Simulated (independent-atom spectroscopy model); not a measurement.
## Ion backscattering of RbZn₄As₃

Material: RbZn₄As₃, density 5.269 g/cm³ (from a cell in the Crystallography Open Database). Simulated ion backscattering from a thin film (Rutherford cross sections with L'Ecuyer screening, mean atomic weights, no energy loss or resonances); ideal resolution, and atoms about as light as the ion give no peak.

Input settings:

```yaml
task: "rbs"
elements: ["Rb", "Zn", "As"]
counts: [1, 4, 3]
density: 5.269   # g/cm^3
ion: "He"
ion_energy: 1.5   # MeV
scattering_angle: 165   # deg
```

Conditions: 1.5 MeV ⁴He ions, scattering angle 165°.

```
energy (keV)  assignment  relative intensity  kinematic factor  cross section (b/sr)
        1179          Zn               100.0            0.7858                  2.12
        1216          As                90.8            0.8104                  2.56
        1248          Rb                38.1            0.8317                  3.22
```
